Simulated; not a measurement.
**Frozen-phonon scan for MgTl (CsCl type)**

Relaxed MgTl (CsCl type):

```yaml
crystal:
  lattice:
    - [7.38520, 0.00000, 0.00000]
    - [3.69260, 3.69260, 0.00000]
    - [3.69260, 0.00000, 3.69260]
  atoms:
    - { symbol: Mg, position: [0.00000, 0.00000, 0.00000] }
    - { symbol: Mg, position: [0.50000, 0.00000, 0.00000] }
    - { symbol: Tl, position: [0.75000, 0.50000, 0.50000] }
    - { symbol: Tl, position: [0.25000, 0.50000, 0.50000] }
```

A phonon eigenvector at R = (0.5, 0.5, 0.5) is frozen into this cell: atom i moves by Q times the vector below, so Q is the largest atomic displacement, in Å. The cell is held. It is one choice among 3 degenerate patterns. (q is in reciprocal vectors of the primitive cell; the cell shown is doubled to hold the pattern.)

```
atom      x      y       z
----  -----  -----  ------
Tl3   0.000  0.000   1.000
Tl4   0.000  0.000  -1.000
```

Atoms not listed stay in place.

These are PBE (plane waves to 420 eV, PAW, scalar-relativistic) values and carry that method's errors. k mesh 13×13×13 (Γ-centred), Fermi-Dirac smearing 0.05 eV. Energies are smeared free energies. With partly filled bands, energies and forces of such displacements shift with the k mesh and the smearing. MgTl was relaxed with its symmetry unable to fall. Spin-orbit coupling is left out, though Tl is heavy. The zero of ΔE is the undisplaced structure.

| Q (Å) | ΔE (meV/cell) | −dE/dQ from forces (eV/Å) |
|---|---|---|
| -0.180 | 82 | 0.987 |
| -0.150 | 56 | 0.788 |
| -0.120 | 35 | 0.607 |
| -0.090 | 19 | 0.441 |
| -0.060 | 8 | 0.285 |
| -0.030 | 2 | 0.138 |
| 0.000 | 0 | 0.000 |
| 0.030 | 2 | -0.138 |
| 0.060 | 8 | -0.285 |
| 0.090 | 19 | -0.441 |
| 0.120 | 35 | -0.607 |
| 0.150 | 56 | -0.788 |
| 0.180 | 82 | -0.987 |

Read from the data:

```
Property                                                                                                              Value
-----------------------------------------------------------  --------------------------------------------------------------
Energy at Q = 0.180 Å                                                                                           82 meV/cell
Space group of the distorted cell                                                      I4/mmm (No. 139), lowered from Pm-3m
Symmetry of the curve                                                                         even: the same for both signs
Shape of the curve                                           a single well with its minimum at or next to zero displacement
Harmonic wavenumber from the curvature (finite differences)                                                         55 cm⁻¹
Wavenumber by perturbation theory (DFPT, on another k mesh)                                                         51 cm⁻¹
```

The 13 points together took roughly 4 core-minutes.

(A displaced cell: forces are minus the slopes of the energy, force constants its curvatures, and phonons follow from these.)
